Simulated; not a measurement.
MoSe₂:
```xyz
6
Lattice="3.3073 0.0000 0.0000 -1.6537 2.8642 0.0000 0.0000 0.0000 13.1651" Properties=species:S:1:pos:R:3 pbc="T T T"
Mo     1.6537     0.9547     9.8738
Mo     0.0000     1.9095     3.2913
Se     0.0000     1.9095    11.5287
Se     1.6537     0.9547     1.6364
Se     1.6537     0.9547     4.9461
Se     0.0000     1.9095     8.2189
```

x, y and z are the axes in which the lattice vectors are written.

Task: Give the high-frequency dielectric tensor and the Born effective charge tensors of the independent atoms from DFPT, DFT-r²SCAN+D4 with PAW potentials.

Result: 
ε∞:
```
15.9  0.00  0.00
0.00  15.9  0.00
0.00  0.00  6.54
```
Z* of atom 1 (Mo), rows: field, columns: displacement, in e:
```
-1.62   0.00   0.00
 0.00  -1.62   0.00
 0.00   0.00  -0.76
```
Z* of atom 3 (Se), rows: field, columns: displacement, in e:
```
0.81  0.00  0.00
0.00  0.81  0.00
0.00  0.00  0.38
```

Static charges for comparison (Bader): Mo1 +1.06, Se3 -0.53 e. Born charges measure polarisation by displacement and can exceed these by far.

Space group P6_3/mmc. The r²SCAN+D4 relaxation kept the symmetry of its start. No spin polarisation was allowed. Spin–orbit coupling is left out wherever it is not named.

Potentials: the earlier of the program's two PAW sets.
